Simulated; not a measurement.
Nb2O5:
Space group C2/c (No. 15); a = 12.786 Å, b = 4.887 Å, c = 5.553 Å, α = 90.00°, β = 104.37°, γ = 90.00°

```
atom  site  symmetry       x       y       z
----  ----  --------  ------  ------  ------
Nb      8f         1  0.3594  0.2586  0.2457
O       8f         1  0.2056  0.0704  0.1280
O       4e         2  0.0000  0.1058  0.7500
O       8f         1  0.3893  0.0521  0.5235
```
(The calculation used a cell of 14 atoms; values per cell refer to that cell.)

Relaxed with PBEsol.

Problem. Give the optical modes at the zone centre with their infrared activity from DFPT, DFT-PBEsol with PAW potentials.

Solution. Transverse frequencies, without the LO–TO term; a row sums one degenerate level.

| ω (cm⁻¹) | degeneracy | IR ((D/Å)²/amu) | activity |
|---|---|---|---|
| 104 | 1 | 0.00 | IR-inactive |
| 110 | 1 | 0.00 | IR-inactive |
| 135 | 1 | 0.00 | IR-inactive |
| 165 | 1 | 0.00 | IR-inactive |
| 188 | 1 | 43.19 | IR |
| 194 | 1 | 8.90 | IR |
| 198 | 1 | 0.00 | IR-inactive |
| 216 | 1 | 91.41 | IR |
| 234 | 1 | 24.98 | IR |
| 235 | 1 | 0.00 | IR-inactive |
| 239 | 1 | 0.00 | IR-inactive |
| 247 | 1 | 9.49 | IR |
| 250 | 1 | 0.00 | IR-inactive |
| 274 | 1 | 53.18 | IR |
| 275 | 1 | 0.00 | IR-inactive |
| 288 | 1 | 10.51 | IR |
| 310 | 1 | 0.00 | IR-inactive |
| 313 | 1 | 49.53 | IR |
| 317 | 1 | 4.56 | IR |
| 353 | 1 | 0.00 | IR-inactive |
| 368 | 1 | 0.00 | IR-inactive |
| 379 | 1 | 18.66 | IR |
| 410 | 1 | 0.00 | IR-inactive |
| 410 | 1 | 0.00 | IR-inactive |
| 420 | 1 | 51.74 | IR |
| 429 | 1 | 0.00 | IR-inactive |
| 433 | 1 | 32.14 | IR |
| 450 | 1 | 9.80 | IR |
| 459 | 1 | 116.13 | IR |
| 464 | 1 | 0.00 | IR-inactive |
| 485 | 1 | 46.48 | IR |
| 538 | 1 | 0.00 | IR-inactive |
| 581 | 1 | 0.00 | IR-inactive |
| 606 | 1 | 0.00 | IR-inactive |
| 727 | 1 | 94.37 | IR |
| 728 | 1 | 0.00 | IR-inactive |
| 789 | 1 | 23.64 | IR |
| 885 | 1 | 29.19 | IR |
| 921 | 1 | 0.00 | IR-inactive |

Problem. How high does the top mode go among those that the LO–TO term moves?

Solution. 888 cm⁻¹ for q along x, 956 cm⁻¹ for q along y, 914 cm⁻¹ for q along z.

The workflow started from a Materials Project entry (that database holds measured and hypothetical structures alike); the Crystallography Open Database files this formula in space group No. 15, but the cells were not matched. Its standing as an ambient phase is unchecked. The cell was relaxed with PBEsol under the symmetry of its start; phonons on a q-mesh show no instability. No spin polarisation was allowed.

Potentials: the earlier of the program's two PAW sets. The files were generated under PBE; for other functionals the program regenerates the frozen cores, and for LDA and PBEsol the local potential too.
